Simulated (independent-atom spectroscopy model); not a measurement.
Calculated: angle-resolved photoelectron peak ratio of a uniform film on a substrate, with effective attenuation lengths from TPP-2M inelastic mean free paths (nominal band gaps) corrected for elastic scattering by the single-scattering albedo, Dirac-Hartree-Slater cross sections, magic-angle geometry in the dipole approximation. Angles are from the surface normal. Film Sc (2.92 g/cm³) on SiC (3.21 g/cm³), photon energy 1486.7 eV, peaks Sc 2p3/2 (film) and C 1s (substrate).

Attenuation lengths: 2.39 nm for the film peak in the film, 2.61 nm for the substrate peak in the film and 2.32 nm in the substrate.

**Question.** The model is R = R∞·[1 − exp(−d/(L_f cos θ))]/exp(−d/(L_s cos θ)), with L_f and L_s the lengths of the film and substrate peaks in the film, and R∞ = 3.485 the ratio of the two bulk signals. How thick is the film?

```tsv
emission angle (°)	film/substrate ratio
0	1.96
10	1.99
20	2.11
30	2.34
40	2.73
45	3.02
50	3.43
55	4.01
```

**Answer.** d = 1.1 nm. At normal emission 1 − exp(−d/L_f) = 0.369 and exp(−d/L_s) = 0.656, which gives R ≈ 1.96.
